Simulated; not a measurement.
CaBr2:
```yaml
crystal:
  lattice:
    - [6.70979, 0.00000, 0.00000]
    - [0.00000, 6.96723, 0.00000]
    - [0.00000, 0.00000, 4.38395]
  atoms:
    - { symbol: Br, position: [0.27512, 0.32938, 0.00000] }
    - { symbol: Br, position: [0.72488, 0.67062, 0.00000] }
    - { symbol: Br, position: [0.77512, 0.17062, 0.50000] }
    - { symbol: Br, position: [0.22488, 0.82938, 0.50000] }
    - { symbol: Ca, position: [0.00000, 0.00000, 0.00000] }
    - { symbol: Ca, position: [0.50000, 0.50000, 0.50000] }
```

Relaxed with PBE. Special points in fractions of this cell's reciprocal vectors: Γ (0.000, 0.000, 0.000); X (0.500, 0.000, 0.000); S (0.500, 0.500, 0.000); Y (0.000, 0.500, 0.000); Z (0.000, 0.000, 0.500); U (0.500, 0.000, 0.500); R (0.500, 0.500, 0.500); T (0.000, 0.500, 0.500).

### Question
List the band energies nearest the valence-band maximum at these points for the unnamed program at the PBE level (PAW).

### Answer
In eV from the valence-band maximum; about four levels below and three above (degenerate sets whole), none deeper than 8.9 eV; points with the same levels are listed once.

```json
[
 {"k": "Γ", "below": "-0.40 -0.13 -0.11 0.00", "above": "4.55 4.60 4.98"},
 {"k": "X", "below": "-0.70 -0.70 -0.15 -0.15", "above": "4.95 4.95 5.67 5.67"},
 {"k": "S", "below": "-0.61 -0.61 -0.56 -0.56", "above": "4.82 4.82 5.49 5.49"},
 {"k": "Y", "below": "-0.74 -0.74 -0.27 -0.27", "above": "4.93 4.93 5.68 5.68"},
 {"k": "Z", "below": "-0.80 -0.80 -0.56 -0.56", "above": "5.47 5.47 5.57 5.57"},
 {"k": "U", "below": "-0.74 -0.74 -0.32 -0.32", "above": "5.02 5.02 5.72 5.72"},
 {"k": "R", "below": "-0.39 -0.39 -0.33 -0.33", "above": "5.33 5.33 5.34 5.34"},
 {"k": "T", "below": "-0.54 -0.54 -0.48 -0.48", "above": "4.78 4.78 5.74 5.74"}
]
```

Space group Pnnm. The workflow started from an entry of the Crystallography Open Database (COD). Its standing as an ambient phase is unchecked. The cell was relaxed with PBE under the symmetry of its start; its stability against distortions is not shown here. Scalar-relativistic: spin–orbit coupling is off unless named, which matters more the heavier the elements.

Potentials: the later of the program's two PAW sets.
